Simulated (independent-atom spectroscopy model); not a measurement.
# X-ray reflectivity of BN / SiC / Ti / CdTe / SrTiO₃

Model calculation of the specular X-ray reflectivity by Parratt recursion with Névot-Croce roughness and Henke factors; no beam divergence or background; θ is the grazing angle of incidence, not 2θ. Photon energy 10000 eV; layers from the top.

| layer | density (g/cm³) | thickness (nm) | roughness of its top (nm) |
| --- | --- | --- | --- |
| BN | 1.96 | 6.32 | 0.4 |
| SiC | 3.1 | 1.77 | 0.35 |
| Ti | 4.05 | 14.6 | 0.3 |
| CdTe | 5.24 | 1.6 | 0.53 |
| SrTiO₃ | 5.12 | substrate | 0.53 |

```tsv
θ (°)	log₁₀ R
0.08	0.00
0.11	-0.01
0.14	-0.01
0.17	-0.02
0.2	-0.05
0.23	-0.23
0.26	-1.42
0.29	-1.70
0.32	-2.23
0.35	-2.35
0.38	-2.58
0.41	-2.84
0.44	-2.64
0.47	-2.47
0.5	-2.49
0.53	-2.67
0.56	-2.93
0.59	-3.12
0.62	-3.19
0.65	-3.29
0.68	-3.52
0.71	-3.92
0.74	-4.46
0.77	-4.72
0.8	-4.64
0.83	-4.65
0.86	-4.71
0.89	-4.63
0.92	-4.46
0.95	-4.34
0.98	-4.33
1.01	-4.44
1.04	-4.59
1.07	-4.64
1.1	-4.56
1.13	-4.53
1.16	-4.61
1.19	-4.80
1.22	-4.94
1.25	-4.88
```

The reflectivity stays below one half from 0.26° on. Away from its ends the grid shows 5 minima deeper than 0.02 in log₁₀ R, and log₁₀ R is -4.9 at 1.25°.
